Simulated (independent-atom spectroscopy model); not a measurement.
X-ray reflectivity of Ta / GaAs

Simulated: specular X-ray reflectivity by Parratt recursion with Névot-Croce roughness and Henke factors; no beam divergence or background; θ is the grazing angle of incidence, not 2θ. Photon energy 10000 eV; layers from the top.

| layer | density (g/cm³) | thickness (nm) | roughness of its top (nm) |
| --- | --- | --- | --- |
| Ta | 16.23 | 43.7 | 0.75 |
| GaAs | 5.32 | substrate | 0.1 |

(θ (°), log₁₀ R): (0.070, -0.03), (0.090, -0.04), (0.110, -0.04), (0.130, -0.05), (0.150, -0.06), (0.170, -0.07), (0.190, -0.08), (0.210, -0.10), (0.230, -0.11), (0.250, -0.12), (0.270, -0.14), (0.290, -0.16), (0.310, -0.19), (0.330, -0.23), (0.350, -0.28), (0.370, -0.37), (0.390, -0.51), (0.410, -0.69), (0.430, -0.88), (0.450, -1.05), (0.470, -1.19), (0.490, -1.32), (0.510, -1.49), (0.530, -1.53), (0.550, -1.69), (0.570, -1.84), (0.590, -1.81), (0.610, -1.99), (0.630, -2.17), (0.650, -2.07), (0.670, -2.20), (0.690, -2.49), (0.710, -2.35), (0.730, -2.35), (0.750, -2.70), (0.770, -2.74), (0.790, -2.53), (0.810, -2.73), (0.830, -3.17), (0.850, -2.85), (0.870, -2.77), (0.890, -3.20), (0.910, -3.41), (0.930, -2.98), (0.950, -3.07), (0.970, -3.75), (0.990, -3.50), (1.010, -3.15), (1.030, -3.39), (1.050, -4.37), (1.070, -3.57), (1.090, -3.34), (1.110, -3.75), (1.130, -4.82), (1.150, -3.66), (1.170, -3.54), (1.190, -4.12), (1.210, -4.79), (1.230, -3.77), (1.250, -3.75)

The reflectivity stays below one half from 0.37° on. Away from its ends the grid shows 10 minima deeper than 0.02 in log₁₀ R, and log₁₀ R is -3.7 at 1.25°.
